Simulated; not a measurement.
Polymorphs and borrowed structures of MgAl2S4

MgAl2S4 was placed in 7 structures, taken from a database of computed structures, borrowed from other compounds or built from prototypes, and relaxed with PBEsol and then r2SCAN+rVV10, symmetry kept. Energies are static, from a final single point; gaps are the least over its mesh and special points. Computed values for non-magnetic cells; some structures come from databases, others from prototypes and may be hypothetical.

```csv
start,ends in,volume (Å³/atom),"energy, r2SCAN+rVV10 (meV/atom)","gap, r2SCAN+rVV10 (eV)",shaken (PBEsol)
ScTi2Ga4 type (No. 139),I4/mmm,18.26,1076,metal,falls 801 meV
SrAl2Te4 type (No. 97),I422,20.04,172,2.01,falls 56 meV
database cell R-3m (7 atoms),R-3m,20.52,1,2.45,returns (7 atoms)
CdIn2Se4 type (No. 111),P-42m,21.55,5,3.38,returns (7 atoms)
TiCr2S4 type (No. 12),C2/m,17.81,0,3.12,returns (7 atoms)
GeSb2Te4 type (No. 160),R3m,19.02,272,metal,falls 80 meV
CaY2Te4 type (No. 10),P2/m,17.81,38,1.53,returns (7 atoms)
```
Energies count from the lowest cell; the last column tells what a randomly displaced small cell does when relaxed without symmetry, which tests only the distortions that fit it.

The two lowest cells, from TiCr2S4 type (No. 12) and database cell R-3m (7 atoms), differ by 1 meV an atom, too little for a functional to decide. Other structures, not tried here, could lie lower.

The falls are PBEsol's, in meV an atom on the shaken cell's own mesh; a cell that falls isn't a minimum, and its place in the table may change once it distorts.

The cells in order of energy (the first three):
- TiCr2S4 type (No. 12): C2/m, 17.81 Å³ an atom. Mg is surrounded by 6 S at 2.55–2.59 Å; Al is surrounded by 6 S at 2.35–2.53 Å; S is surrounded by 3 Al at 2.38–2.53 Å and 2 Mg at 2.59 Å; S is surrounded by 3 Al at 2.35–2.41 Å and 1 Mg at 2.55 Å.
- database cell R-3m (7 atoms): R-3m, 20.52 Å³ an atom. Mg is surrounded by 6 S at 2.54 Å; Al is surrounded by 4 S at 2.16–2.33 Å; S is surrounded by 3 Al at 2.33 Å; S is surrounded by 1 Al at 2.16 Å and 3 Mg at 2.54 Å.
- CdIn2Se4 type (No. 111): P-42m, 21.55 Å³ an atom. Mg is surrounded by 4 S at 2.43 Å; Al is surrounded by 4 S at 2.27 Å; S is surrounded by 2 Al at 2.27 Å and 1 Mg at 2.43 Å.

The lowest symmetric cell:
```
CELL_PARAMETERS angstrom
6.53836 -1.75974 0.19720
6.53836 1.75974 0.19720
-2.70716 0.00000 5.33640
ATOMIC_POSITIONS crystal
Mg 0.00000 0.00000 0.00000
Al 0.26575 0.26575 0.28150
Al 0.73425 0.73425 0.71850
S 0.35794 0.35794 0.01450
S 0.64206 0.64206 0.98550
S 0.13136 0.13136 0.45940
S 0.86864 0.86864 0.54060
```

Wall time of the runs with 7 atoms in the input: r2SCAN+rVV10 single point (7 runs), 6.2 to 29 s each; PBEsol relaxation (14 runs), 4.7 s to 2.6 min each; r2SCAN+rVV10 relaxation (7 runs), 15 s to 2.2 min each. They ran on 4 threads of various AMD EPYC and Arm Neoverse processors. Launch command: `dft run input.yaml --threads 4 --pin off --max-ram 4608MiB --backend cpu --events-out ev --progress --plain --runs-dir out`. The times give a sense of scale, and aren't a controlled comparison. The hosts were shared, and the program was a development build.
